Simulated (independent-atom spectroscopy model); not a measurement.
## Angle-resolved photoemission from 3.8 nm TiN on Si

Calculated: angle-resolved photoelectron peak ratio of a uniform film on a substrate, with effective attenuation lengths from TPP-2M inelastic mean free paths (nominal band gaps) corrected for elastic scattering by the single-scattering albedo, Dirac-Hartree-Slater cross sections, magic-angle geometry in the dipole approximation. Angles are from the surface normal. Film TiN (5.16 g/cm³) on Si (2.33 g/cm³), photon energy 1486.7 eV, peaks Ti 2p3/2 (film) and Si 2s (substrate).

Attenuation lengths: 1.65 nm for the film peak in the film, 2.07 nm for the substrate peak in the film and 2.75 nm in the substrate.

The ratio is R = R∞·[1 − exp(−d/(L_f cos θ))]/exp(−d/(L_s cos θ)), with L_f and L_s the first two lengths and R∞ = 3.218 the ratio of the bulk signals, which holds the third.

```
emission angle (°)  film/substrate ratio
                 0                  18.2
                10                  18.8
                20                  20.8
                30                  25.0
                40                  33.7
                45                  41.7
                50                  54.6
                55                  77.9
```
